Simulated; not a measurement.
Input file for the unnamed code:

Unnamed-code input:
```yaml
crystal:
  lattice:
    - [0.0, 2.8640345973, 2.8640345973]
    - [2.8640345973, 0.0, 2.8640345973]
    - [2.8640345973, 2.8640345973, 0.0]
  atoms:
    - { symbol: Al, position: [0.0, 0.0, 0.0] }
    - { symbol: As, position: [0.25, 0.25, 0.25] }
kpoints:
  mp_grid: { grid: [8, 8, 8] }
  band_path:
    path:
      - [[0.0, 0.0, 0.0], [0.5, 0.0, 0.5], [0.625, 0.25, 0.625]]  # Γ-X-U
      - [[0.375, 0.375, 0.75], [0.0, 0.0, 0.0], [0.5, 0.5, 0.5], [0.5, 0.25, 0.75], [0.5, 0.0, 0.5]]  # K-Γ-L-W-X
      - [VBM, CBM]
    npoints: 18
basis: { xc_grid: 2 }
hamiltonian:
  xc: pbe
  pseudopotentials: { paw: { folder: ./paw }, kind: paw }
scf:
  n_extra_bands: 8
  convergence: { dr2_threshold: 0.0000000001 }
  occupations: { method: fixed }
checkpoint: { write: static.run }
output:
  forces: true
  stress: true
  eigenvalues: true
  cutoff_correction: 700 eV
  dos:
    e_range: [-15.0, 12.0]
    de: 0.05
    nscf_kmesh: { grid: [13, 13, 13] }
    projected: { site_lists: { cell: [Al, As] } }
```

Output (shortened):

```
Pseudopotentials: kind: paw
Pseudopotential: Al, paw, valence charge 3
Pseudopotential: As, paw, valence charge 15
Functional definition: PBE
Crystal: 2 atoms, lattice volume = 46.986 Å³
Basis set: ecut = 420 eV, 941 PW (Γ), exchange–correlation on 60×60×60 points (8 copies of the dense FFT grid, shifted against one another)
Bands: 17, of which v1, the nominal top of the filled ones, is band 9 counted from 1 (8 counted from 0)
Symmetry: 24 space group operations
Space group: F-43m (ITA 216), of the structure as read, at distance tolerance 3.6e-5 Å
k-points: 29 of 512 (time reversal used)
Initial density: superposition of atomic densities (chi_scale 0.1, normalization cell, long waves kept (reshape's long-wave potential 0.00 eV rms))
Initial wavefunctions: pseudopotential atomic-orbital guess
Eigensolver: davidson
Functional: x = pbe(κ = 0.804, μ = 0.2195149727645171), c = pbe(β = 0.06672455060314922)
SCF iter   1: F=—  HF=-5394.742275 eV  |F-HF|=—  |Δ(HF+E_count)|=         —  Δρ=3.51e-2  dr2=6.57e-1  ethr=3.10e-3  ⟨swp⟩=4.2  Hψ=2261  notcnv=0  defer=148
all-band conjugate gradients solve this SCF's bands
preconditioner: auto → none
SCF iter   2: F=—  HF=-5394.633147 eV  |F-HF|=—  |Δ(HF+E_count)|=   1.09e-1  Δρ=1.63e-2  dr2=9.25e-2  ethr=3.10e-3  ⟨swp⟩=2.0  Hψ=794  notcnv=0  defer=163
SCF iter   3: F=—  HF=-5394.625437 eV  |F-HF|=—  |Δ(HF+E_count)|=   7.71e-3  Δρ=4.24e-3  dr2=9.94e-3  ethr=5.14e-4  ⟨swp⟩=3.0  Hψ=737  notcnv=0  defer=163
SCF iter   4: F=—  HF=-5394.622715 eV  |F-HF|=—  |Δ(HF+E_count)|=   2.72e-3  Δρ=7.74e-4  dr2=1.49e-4  ethr=5.52e-5  ⟨swp⟩=2.1  Hψ=734  notcnv=0  defer=168
SCF iter   5: F=—  HF=-5394.622762 eV  |F-HF|=—  |Δ(HF+E_count)|=   4.69e-5  Δρ=2.00e-4  dr2=7.59e-6  ethr=8.28e-7  ⟨swp⟩=2.4  Hψ=562  notcnv=0  defer=167
SCF iter   6: F=—  HF=-5394.622759 eV  |F-HF|=—  |Δ(HF+E_count)|=   3.41e-6  Δρ=2.28e-5  dr2=1.27e-7  ethr=4.22e-8  ⟨swp⟩=2.2  Hψ=499  notcnv=0  defer=86
SCF iter   7: F=—  HF=-5394.622759 eV  |F-HF|=—  |Δ(HF+E_count)|=   1.42e-7  Δρ=1.75e-6  dr2=1.74e-9  ethr=7.03e-10  ⟨swp⟩=2.0  Hψ=746  notcnv=0  defer=86
SCF iter   8: F=-5394.622759 eV  HF=-5394.622759 eV  |F-HF|=3.00e-11  |Δ(HF+E_count)|=   1.72e-9  Δρ=2.09e-7  dr2=2.23e-11  ethr=1.00e-12  ⟨swp⟩=10.0  Hψ=2903  notcnv=0
SCF 1 converged in 8 iterations: F = -5394.622759 eV  dr2 = 2.23e-11
NSCF: frozen V_eff on 16 k-points
NSCF: frozen V_eff on 16 k-points
NSCF: frozen V_eff on 16 k-points
NSCF: frozen V_eff on 13 k-points
NSCF: frozen V_eff on 5 k-points
NSCF: frozen V_eff on 11 k-points
NSCF: frozen V_eff on 9 k-points
NSCF: frozen V_eff on 5 k-points
NSCF: frozen V_eff on 11 k-points
NSCF: frozen V_eff on 4 k-points
NSCF: frozen V_eff on 6 k-points
NSCF: frozen V_eff on 4 k-points
NSCF: frozen V_eff on 6 k-points
NSCF: frozen V_eff on 4 k-points
NSCF: frozen V_eff on 6 k-points
NSCF: frozen V_eff on 4 k-points
NSCF: frozen V_eff on 4 k-points
NSCF: frozen V_eff on 2 k-points
NSCF: frozen V_eff on 129 k-points
NSCF: frozen V_eff on 84 k-points
SCF converged after 8 iterations
Free energy (F): -5394.622759 eV
Harris-Foulkes:  -5394.622759 eV  (|F-HF|=3.00e-11)
Internal energy: -5394.622759 eV  (E = F + TS)
E sigma→0 (E₀):  -5394.622759 eV
Estimated correction to a cutoff of 700 eV: -0.000789 eV
Fermi energy:    5.737377 eV
--- Per-component energies (eV) ---
  E_band       = -277.072418
  E_kinetic    = 119.960243
  E_local      = -2407.316448  (includes V_loc(G=0)·N_el)
  E_nonlocal   = -383.270043
  E_hartree    = 1306.094741
  E_xc         = -107.887893
  E_vxc        = -102.649369  (∫ρ·V_xc dr)
  E_paw        = -2482.970186  (= ΣΔE_a)
  E_vpaw       = -115.986574  (= ΣTr[D̂ρ^β])
  E_aug_tail   = -0.000006  (compensation charges beyond the density's cutoff)
  E_ewald      = -1439.233166
  E_smearing   =  0.000000  (= −TS)
  E_closure    =  0.000000  (closes the sum)
  Σ components = -5394.622759   (vs F -5394.622759, Δ=0.00e0)
  [band-id]    e_kinetic+e_local+e_nonlocal+2·e_hartree+e_vxc+e_vpaw+e_augmentation_tail = -277.072715   (vs E_band -277.072418, Δ=-2.98e-4)
--- Forces (eV/Å), atoms counted from 1 ---
  atom   1  Al     0.00000000     0.00000000     0.00000000
  atom   2  As     0.00000000     0.00000000     0.00000000
  max |Σ_I F_I| component: 1.80e-16 eV/Å
--- Stress (GPa, compression-positive) ---
        0.001634       0.000000       0.000000
        0.000000       0.001634       0.000000
        0.000000       0.000000       0.001634
  P = ⅓ Tr σ = 0.0016 GPa (0.016 kbar)
  The stress holds the Pulay correction. Without it, at fixed plane waves, as pw.x and ABINIT print it: P = -0.0182 GPa
  The stress includes an estimate of the error left by incomplete SCF convergence (largest component 0.0001 GPa).
--- Band table (eV; the first three rows and the last of 29) ---
  k-point 0: bands = ["-28.6411", "-28.6411", "-28.6411", "-28.6320", "-28.6320", "-5.9301", "5.7374", "5.7374", "5.7374", "7.5159", "9.9793", "9.9793", "9.9793", "14.4377", "14.6938", "14.6938", "17.0647"]
  k-point 1: bands = ["-28.6410", "-28.6410", "-28.6410", "-28.6320", "-28.6320", "-5.7846", "4.3155", "5.5829", "5.5829", "8.3195", "10.2513", "10.2513", "10.3308", "14.1097", "14.1097", "15.1562", "16.5264"]
  k-point 2: bands = ["-28.6410", "-28.6407", "-28.6407", "-28.6319", "-28.6319", "-5.3824", "2.4202", "5.2765", "5.2765", "8.2110", "10.5944", "10.5944", "11.9856", "13.9996", "13.9996", "15.0410", "17.8777"]
  k-point 28: bands = ["-28.6408", "-28.6404", "-28.6395", "-28.6322", "-28.6316", "-4.0537", "0.7549", "2.7018", "3.0406", "10.0533", "11.2029", "11.3215", "11.7633", "16.0831", "17.8328", "18.0645", "19.4280"]
  band table: 17 of 17 bands, residual norms ≤ 1.0e-3 eV
```

Cost: very roughly 23 core-seconds on shared cores.

The cell was relaxed with PBE under the symmetry of its start. Spin–orbit coupling is left out wherever it is not named.

Potentials: the earlier of the program's two PAW sets.

The unnamed code is a plane-wave DFT program.
